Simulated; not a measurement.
Ga₂AsP:
```yaml
crystal:
  lattice:
    - [1.96110, 1.13224, 6.40814]
    - [-1.96110, 1.13224, 6.40814]
    - [0.00000, -2.26448, 6.40814]
  atoms:
    - { symbol: Ga, position: [0.00249, 0.00249, 0.00249] }
    - { symbol: Ga, position: [0.49742, 0.49742, 0.49742] }
    - { symbol: P, position: [0.37488, 0.37488, 0.37488] }
    - { symbol: As, position: [0.87519, 0.87519, 0.87519] }
```

Relaxed with PBEsol. Special points in fractions of this cell's reciprocal vectors: Γ (0.000, 0.000, 0.000); T (0.500, 0.500, 0.500); H2 (0.813, 0.187, 0.500); H0 (0.500, -0.187, 0.187); L (0.500, 0.000, 0.000); S0 (0.344, -0.344, 0.000); S2 (0.656, 0.000, 0.344); F (0.500, 0.000, 0.500).

Question: List the band energies nearest the valence-band maximum at these points for the unnamed program at the PBEsol level (PAW).

Answer: In eV from the valence-band maximum; about four levels below and three above (degenerate sets whole), none deeper than 8.9 eV; points with the same levels are listed once.

```
k                         below                above
--  ---------------------------  -------------------
Γ   -1.31 -1.31 -0.11 0.00 0.00  0.96 1.20 3.61 3.61
T       -1.07 -1.07 -0.46 -0.46  1.41 1.89 4.28 4.28
H2      -4.05 -3.79 -2.35 -2.16       2.35 2.52 5.05
L       -3.45 -3.32 -2.38 -1.92       1.91 2.39 4.63
S0      -4.20 -3.70 -2.49 -2.12       2.09 3.50 4.17
F       -2.84 -2.81 -1.23 -1.19       1.11 1.33 1.59
```

Space group R3m. The workflow started from a Materials Project entry (that database holds measured and hypothetical structures alike); the Crystallography Open Database copy checked does not list it. With P and As taken as one species the cell has the higher symmetry F-43m, so it may be an ordered model of a mixed-site phase. Whether it is the stable phase at ambient conditions was not checked. Symmetry was held in the PBEsol relaxation; whether a distortion lowers the energy is not shown. Scalar-relativistic: spin–orbit coupling is off unless named, which matters more the heavier the elements.

Potentials: the later of the program's two PAW sets.
